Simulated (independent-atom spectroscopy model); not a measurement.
Simulated without chemical shifts from Dirac-Slater cross sections, dipole angular factors and TPP-2M paths; analyser transmission is flat. The TPP-2M gap parameter is set to 0, which shortens the paths if the solid is an insulator. Listed are full shells bound by more than 14 eV, with kinetic energy above 150 eV and area above 1 % of the strongest (a doublet is listed only if both partners pass the cuts on binding and kinetic energy, and then whole if its stronger partner passes 1 %); Auger lines and the 2s levels of N, O and F are left out, and shallow levels are bands in real solids. Conditions: photon energy 1486.7 eV, 54.7° between source and analyser; density 8.882 g/cm³.

Problem. Which composition gives this spectrum?

```
binding energy (eV)  relative intensity
               24.1                 3.0
               29.2                11.2
               29.8                 7.7
               30.8                 1.5
               49.3                 1.5
               58.9                10.0
               59.9                 5.2
              101.0                 6.3
              120.8                30.5
              124.9                15.8
              160.0                59.7
              180.1                15.2
              308.2                19.7
              343.5                 8.6
              432.4                 6.9
              778.1                57.6
              793.2                29.4
              925.1                19.7
             1217.0               100.0
             1248.1                48.2
```

In this model the signal per atom, relative to the largest, is 1.00 for the peak at 160.0, 0.670 for the peak at 1217.0, 0.644 for the peak at 778.1.

A. HoCoGe
B. HoCo₂Ge₂
C. Ho₃Co₂Ge₄
D. Ho₂Co₃Ge₅

Solution. D. Assignments: 24.1 Ho 5p3/2, 29.2 Ge 3d5/2, 29.8 Ge 3d3/2, 30.8 Ho 5p1/2, 49.3 Ho 5s, 58.9 Co 3p3/2, 59.9 Co 3p1/2, 101.0 Co 3s, 120.8 Ge 3p3/2, 124.9 Ge 3p1/2, 160.0 Ho 4d, 180.1 Ge 3s, 308.2 Ho 4p3/2, 343.5 Ho 4p1/2, 432.4 Ho 4s, 778.1 Co 2p3/2, 793.2 Co 2p1/2, 925.1 Co 2s, 1217.0 Ge 2p3/2, 1248.1 Ge 2p1/2. Intensity over signal per atom gives Ho 59.7/1.00 ≈ 60, Ge 100.0/0.670 ≈ 150, Co 57.6/0.644 ≈ 89, in the ratio 2 : 5 : 3.
